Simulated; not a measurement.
## How far is this TiC from the hull?

Theory: DFT PBE, scalar-relativistic, plane waves, PAW. All cells share a 420 eV cutoff and Γ-centred k meshes spaced at most about 0.3 Å⁻¹ (about 0.25 or finer for metals, 2π included). No spin polarisation.

The zero of energy is the elements' standard structures at the same level; no fitted shifts are applied.

All energies are static (0 K, no zero-point motion). The reference form of C is held partly by dispersion forces, which this level lacks.

The competitors are the elements and 3 reference phases of this chemical system (from databases or known types: Ti2C, Ti8C5, TiC), relaxed at the same level; other known phases may be missing.

The candidate was reached from: 6-connected net, two elements alternating.

```
Ti C
1.0
     3.15598    0.00000    0.00000
    -1.57799    2.73316    0.00000
     0.00000    0.00000    4.71134
Ti C
2 2
Cartesian
  1.5780 0.9111 3.5335
  0.0000 1.8221 1.1778
  0.0000 0.0000 0.0000
  0.0000 0.0000 2.3557
```

Question: Is it stable, and against what?

Answer: Not the lowest form: another structure of the same formula lies lower. Its formation energy is -0.689 eV/atom. The lowest competing phase at this composition is this:

```json
{"phase": "TiC", "space group": "Fm-3m (No. 225)", "source": "textbook type", "share of atoms": "1.0000", "ΔE_f (eV/atom)": "-0.831"}
```

The candidate lies 142 meV/atom above this phase. The candidate matches no cell in the subsets of the Crystallography Open Database and the Materials Project at hand. It is metastable at best. Whether it is a true minimum wasn't tested by phonons. It has the anti-nickel arsenide type.
